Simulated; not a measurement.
# Property card for P

P:
```
CELL_PARAMETERS angstrom
     -3.04792     3.04792     3.04792
      3.04792    -3.04792     3.04792
      3.04792     3.04792    -3.04792
ATOMIC_POSITIONS crystal
  P  0.00000 0.25000 0.50000
  P  0.25000 0.50000 0.00000
  P  0.50000 0.00000 0.25000
  P  0.25000 0.25000 0.25000
```

Space group I4_132 (No. 214); conventional cell a = b = c = 6.0958 Å, α = β = γ = 90.00°.

Method: PBE (plane waves, PAW). The cell and atoms are relaxed at this level. Other levels are named where they apply.

Cell and energy:

* **Volume per atom**: 28.31 Å³
* **Density**: 1.82 g/cm³

Electronic structure:

* **Electronic character**: metallic (no gap)
* **Density of states at the Fermi level**: 0.86 states/eV per atom (mean over ±0.08 eV)

Mechanics:

Bulk modulus (Birch–Murnaghan fit): 34.4 GPa
Pressure derivative B′: 7.7

The start of the workflow was typed in or built on a structure type; neither database checked (COD, Materials Project) lists it. It is not the phase usual at ambient conditions (space group No. 64). Symmetry was held in the PBE relaxation; whether a distortion lowers the energy is not shown. The volume moved by 35 % from the start of the relaxation.

Potentials: the earlier of the program's two PAW sets.
